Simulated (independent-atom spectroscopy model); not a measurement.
## Angle-resolved photoemission from 0.34 nm Au on MgO

Calculated: angle-resolved photoelectron peak ratio of a uniform film on a substrate, with effective attenuation lengths from TPP-2M inelastic mean free paths (nominal band gaps) corrected for elastic scattering by the single-scattering albedo, Dirac-Hartree-Slater cross sections, magic-angle geometry in the dipole approximation. Angles are from the surface normal. Film Au (17.16 g/cm³) on MgO (3.58 g/cm³), photon energy 5414.7 eV, peaks Au 3d5/2 (film) and Mg 1s (substrate).

Attenuation lengths: 2.60 nm for the film peak in the film, 3.24 nm for the substrate peak in the film and 7.19 nm in the substrate.

The ratio is R = R∞·[1 − exp(−d/(L_f cos θ))]/exp(−d/(L_s cos θ)), with L_f and L_s the first two lengths and R∞ = 3.291 the ratio of the bulk signals, which holds the third.

| emission angle (°) | film/substrate ratio |
| --- | --- |
| 0 | 0.447 |
| 10 | 0.455 |
| 20 | 0.477 |
| 30 | 0.520 |
| 40 | 0.591 |
| 45 | 0.644 |
| 50 | 0.712 |
| 55 | 0.804 |
